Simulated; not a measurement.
An input:

Input:
```yaml
crystal:
  lattice:
    - [1.4267892599, 0.8237571633, 5.9668447905]
    - [-1.4267892599, 0.8237571633, 5.9668447905]
    - [0.0, -1.6475143265, 5.9668447905]
  atoms:
    - { symbol: Co, position: [0.5, 0.5, 0.5] }
    - { symbol: Pt, position: [0.0, 0.0, 0.0] }
    - { symbol: O, position: [0.8876501674, 0.8876501674, 0.8876501674] }
    - { symbol: O, position: [0.1123498326, 0.1123498326, 0.1123498326] }
kpoints:
  mp_grid: { grid: [17, 17, 17] }
  band_path:
    path:
      - [[0.0, 0.0, 0.0], [0.5, 0.5, 0.5], [0.8206270754, 0.1793729246, 0.5]]  # Γ-T-H_2
      - [[0.5, -0.1793729246, 0.1793729246], [0.5, 0.0, 0.0], [0.0, 0.0, 0.0], [0.3396864623, -0.3396864623, 0.0]]  # H_0-L-Γ-S_0
      - [[0.6603135377, 0.0, 0.3396864623], [0.5, 0.0, 0.5], [0.0, 0.0, 0.0]]  # S_2-F-Γ
    npoints: 16
basis: { xc_grid: 2 }
hamiltonian:
  xc: pbe
  pseudopotentials: { kind: paw }
scf:
  n_extra_bands: 8
  convergence: { dr2_threshold: 0.0000000001 }
  occupations: { method: gaussian, width: 0.05 }
checkpoint: { write: metal.run }
output:
  forces: true
  stress: true
  eigenvalues: true
  cutoff_correction: 700 eV
  dos:
    e_range: [-15.0, 12.0]
    de: 0.05
    nscf_kmesh: { grid: [25, 25, 25] }
    projected: { site_lists: { cell: [Co, O, Pt] } }
```

**Question.** How many symmetry operations and irreducible k-points will the run report?

**Answer.** 12 operations, 489 of 4913 k-points.

**Question.** With a cutoff of 420 eV, how many plane waves at Γ?

**Answer.** 835.

It took around 90 core-seconds (rough) on shared server cores.

Space group R-3m. Symmetry was held in the PBE relaxation. No spin polarisation was allowed. No Hubbard U is applied. Scalar-relativistic: spin–orbit coupling is off unless named, which matters more the heavier the elements.

Potentials: the later of the program's two PAW sets.

The program is a plane-wave DFT code.
